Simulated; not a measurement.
Here is the system:

HfO₂:
Space group P4₂/mnm (No. 136); a = b = 4.839 Å, c = 3.221 Å, α = β = γ = 90.00°

```tsv
atom	site	symmetry	x	y	z
Hf	2a	m.mm	0.0000	0.0000	0.0000
O	4f	m.2m	0.3051	0.3051	0.0000
```

This is the r²SCAN-relaxed structure.

Problem. All from r²SCAN (plane waves, PAW), unless another level is named. Predict the electronic dielectric constant ε∞ (DFPT).

Solution. 4.19 (xx = yy), 4.72 (zz).

Problem. What about the static dielectric constant ε0 (ions relaxed, cell fixed)?

Solution. 25.2 (xx = yy), 29.1 (zz).

Problem. Predict the Born charges (a third of the trace).

Solution. Hf +5.57, O -2.78 e.

Problem. What about the Bader charges?

Solution. Hf +2.75, O -1.38 e.

Space group P4_2/mnm (rutile). The first step of the workflow began from a Materials Project structure, measured or hypothetical; the Crystallography Open Database copy checked does not list it. It is not the phase usual at ambient conditions (monoclinic, space group No. 14). The r²SCAN relaxation kept the symmetry of its start; of distortions, only those at the zone centre were tested. No spin polarisation was allowed. Scalar-relativistic: spin–orbit coupling is off unless named, which matters more the heavier the elements.

Potentials: the earlier of the program's two PAW sets. The files were generated under PBE; for other functionals the program regenerates the frozen cores, and for LDA and PBEsol the local potential too.
